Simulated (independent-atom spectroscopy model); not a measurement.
**Th₂N₃: neutron scattering length density**

Material: Th₂N₃, density 10.392 g/cm³ (from a cell in the Crystallography Open Database). Computed from tabulated neutron scattering lengths and cross sections; absorption goes as the wavelength, and magnetic scattering is left out.

Wavelength 1.798 Å.

- Scattering length density: 6.02 × 10⁻⁶ Å⁻²
- Critical q: 0.0174 Å⁻¹
- Absorption coefficient: 0.253 cm⁻¹
- Incoherent coefficient: 0.0186 cm⁻¹
- N × coherent cross section (no crystal structure): 0.739 cm⁻¹
- 1/e length, absorption and incoherent: 36.9 mm
- X-ray scattering length density at Cu Kα (rₑNΣf₁, Henke): 67.7 × 10⁻⁶ Å⁻²
